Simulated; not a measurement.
La2MgNiO6:
```cif
data_La6Mg3Ni3O18
_chemical_formula_sum 'La6 Mg3 Ni3 O18'
_space_group_name_H-M_alt 'R-3 :H'
_space_group_IT_number 148
_space_group_name_Hall '-R 3'
_cell_length_a 5.47384
_cell_length_b 5.47384
_cell_length_c 13.17665
_cell_angle_alpha 90.000
_cell_angle_beta 90.000
_cell_angle_gamma 120.000
loop_
_atom_site_label
_atom_site_type_symbol
_atom_site_symmetry_multiplicity
_atom_site_Wyckoff_symbol
_atom_site_fract_x
_atom_site_fract_y
_atom_site_fract_z
_atom_site_occupancy
La1 La 6 c 0.00000 0.00000 0.24926 1
Mg1 Mg 3 b 0.00000 0.00000 0.50000 1
Ni1 Ni 3 a 0.00000 0.00000 0.00000 1
O1 O 18 f 0.20949 0.31812 0.08079 1
```
(The calculation used a cell of 10 atoms; values per cell refer to that cell.)

Relaxed at zero pressure with the unnamed program at the r²SCAN level (PAW).

Question: The volume is lowered by 3 % and shape and atoms relax at that volume. What pressure results, and how do the axes share the change?

Answer: 5.5 GPa; a -1.1 %, b -1.1 %, c -0.9 %; the energy rises by 6 meV/atom.

Question: The gap sampled on the k-mesh is 1.66 eV before. And after?

Answer: 1.72 eV.

Question: Give the new structure.

Answer: 
Space group R-3, hexagonal axes (No. 148); a = b = 5.4151 Å, c = 13.0601 Å, α = β = 90.00°, γ = 120.00°

| atom | site | symmetry | x | y | z |
|---|---|---|---|---|---|
| La | 6c | 3. | 0.0000 | 0.0000 | 0.2495 |
| Mg | 3b | -3. | 0.0000 | 0.0000 | 0.5000 |
| Ni | 3a | -3. | 0.0000 | 0.0000 | 0.0000 |
| O | 18f | 1 | 0.2054 | 0.3193 | 0.0808 |

The phase is kept; no other phase was compared at this pressure.

The first step of the workflow began from a Materials Project structure, measured or hypothetical; the Crystallography Open Database copy checked does not list it. With Mg and Ni taken as one species the cell has the higher symmetry R-3c, so it may be an ordered model of a mixed-site phase. Its standing as an ambient phase is unchecked. Symmetry was held in the r²SCAN relaxation; whether a distortion lowers the energy is not shown. The run is not spin-polarised. No Hubbard U is applied. Scalar-relativistic: spin–orbit coupling is off unless named, which matters more the heavier the elements.

Potentials: the later of the program's two PAW sets.
